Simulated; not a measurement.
An input (plane waves, PAW) for CsCl-type AcTe that has something wrong with it:

```yaml
crystal:
  lattice:
    - [4.0754115356, 0.0, 0.0]
    - [0.0, 4.0754115356, 0.0]
    - [0.0, 0.0, 4.0754115356]
  atoms:
    - { symbol: Ac, position: [0.0, 0.0, 0.0], spin: 2.0 }
    - { symbol: Te, position: [0.5, 0.5, 0.5] }
basis:
  ecutwfc: 600
  ecutrho_ratio: 5
kpoints:
  mp_grid: { grid: [8, 8, 8] }
hamiltonian:
  xc: r2scan
scf:
  occupations: { method: gaussian, width: 0.05 }
  max_iter: 60
output:
  forces: true
  stress: true
```

Launched as:
```sh
dft run input.yaml --threads 2 --pin off --max-ram 3072MiB --backend cpu --events-out ev --progress --plain --runs-dir out
```

Task: What is wrong with it?

Result: A moment without spin polarisation. Against the sound input: crystal.atoms[0].spin: 2.0 (the cap on iterations is only a precaution).

What the program printed:

```
Error: inconsistent input (magnetization.spin_polarized): false but per-atom `spin:`, `per_species`, `initial_magnetization`, `magnetic_field`, or `spin_locking` is set
```

The input was refused before any iteration. Run time: 0.02 s on 2 threads of Arm Neoverse V2, on a shared host, peak memory 0.03 GiB. The run before the change (r²SCAN, 600 eV, 8×8×8 mesh) gave:

```tsv
run	P (GPa)	gap on the mesh (eV)	cell moment (μB)	largest force component (eV/Å)
sound	0.0	metal	–	0.000
```

The structure was built from a prototype; whether the compound forms in it isn't claimed.

Of that run: The cell is a metal with an odd number of electrons, and spin polarisation wasn't tried.
